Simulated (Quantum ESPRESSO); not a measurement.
Field gradients of TePb₂Se from a PBE PAW density (pw.x of a modified build of Quantum ESPRESSO, JTH datasets) with the all-electron reconstruction of Petrilli and co-workers, 20 Ha, k-mesh 6×6×6 through Γ:

```xyz
4
Lattice="2.2471 1.2974 7.3350 -2.2471 1.2974 7.3350 0.0000 -2.5947 7.3350" Properties=species:S:1:pos:R:3 pbc="T T T"
Te     0.0000     0.0000    11.0025
Pb     0.0000     0.0000    16.3870
Pb     0.0000     0.0000     5.6180
Se     0.0000     0.0000     0.0000
```
Geometry: a computed entry of the Materials Project; it was not checked against measured cells. It is TePb2Se in R-3m; whether this form has been observed was not checked. Stability against distortions was not tested.

Vzz is the sum of three terms, each taken along its main axis: the smooth valence density, the ions (nucleus and frozen core) with the augmentation charges of all other spheres, and the all-electron minus smooth density in the atom's own sphere. The split hangs on the datasets.  Cores are frozen. Te, Pb, Se had no test against all-electron runs. Spin–orbit coupling is left out, a limit on Te, Pb.

```tsv
site	smooth valence density	ions and other spheres	own sphere	Vzz (a.u.)
Te (atom 1)	-0.014	0.018	___	___
Pb (atoms 2, 3)	0.002	-0.002	___	___
Se (atom 4)	0.013	-0.020	___	___
```

Question: Complete the blanks.

Answer: 
- Te (atom 1), own sphere: 0.403
- Te (atom 1), Vzz (a.u.): 0.407
- Pb (atoms 2, 3), own sphere: -0.052
- Pb (atoms 2, 3), Vzz (a.u.): -0.052
- Se (atom 4), own sphere: -0.274
- Se (atom 4), Vzz (a.u.): -0.281
